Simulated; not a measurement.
Sc2Si2O7:
```
CELL_PARAMETERS angstrom
      3.23958     4.24446     0.00000
     -3.23958     4.24446     0.00000
     -1.02930     0.00000     4.58112
ATOMIC_POSITIONS crystal
  Sc 0.69045 0.69045 0.00000
  Sc 0.30955 0.30955 0.00000
  Si 0.22611 0.77389 0.40729
  Si 0.77389 0.22611 0.59271
  O  0.60475 0.07761 0.78812
  O  0.39525 0.92239 0.21188
  O  0.07761 0.60475 0.21188
  O  0.92239 0.39525 0.78812
  O  0.00000 0.00000 0.50000
  O  0.60308 0.39692 0.27858
  O  0.39692 0.60308 0.72142
```

Relaxed with PBEsol. Special points in fractions of this cell's reciprocal vectors: Γ (0.000, 0.000, 0.000); Y (0.500, 0.500, 0.000); M (0.500, 0.500, 0.500); A (0.000, 0.000, 0.500); L2 (0.000, 0.500, 0.500); V2 (0.000, 0.500, 0.000).

Task: List the band energies nearest the valence-band maximum at these points for the unnamed program at the PBEsol level (PAW).

Result: In eV from the valence-band maximum; about four levels below and three above (degenerate sets whole), none deeper than 8.9 eV; points with the same levels are listed once.

```json
[
 {"k": "Γ", "below": "-0.93 -0.59 -0.51 0.00", "above": "4.91 5.04 5.32"},
 {"k": "Y", "below": "-1.08 -0.79 -0.75 -0.17", "above": "4.43 5.21 5.22"},
 {"k": "M", "below": "-0.69 -0.49 -0.38 -0.19", "above": "4.77 4.97 5.45"},
 {"k": "A", "below": "-0.75 -0.74 -0.11 -0.09", "above": "5.13 5.17 5.30"},
 {"k": "L2", "below": "-0.74 -0.57 -0.50 -0.11", "above": "5.00 5.18 5.32"},
 {"k": "V2", "below": "-0.88 -0.65 -0.33 -0.32", "above": "4.88 4.98 5.34"}
]
```

Space group C2/m. The workflow started from a Materials Project entry (that database holds measured and hypothetical structures alike); the Crystallography Open Database files this formula in space group No. 12, but the cells were not matched. Its standing as an ambient phase is unchecked. Symmetry was held in the PBEsol relaxation; whether a distortion lowers the energy is not shown. No spin polarisation was allowed.

Potentials: the later of the program's two PAW sets.
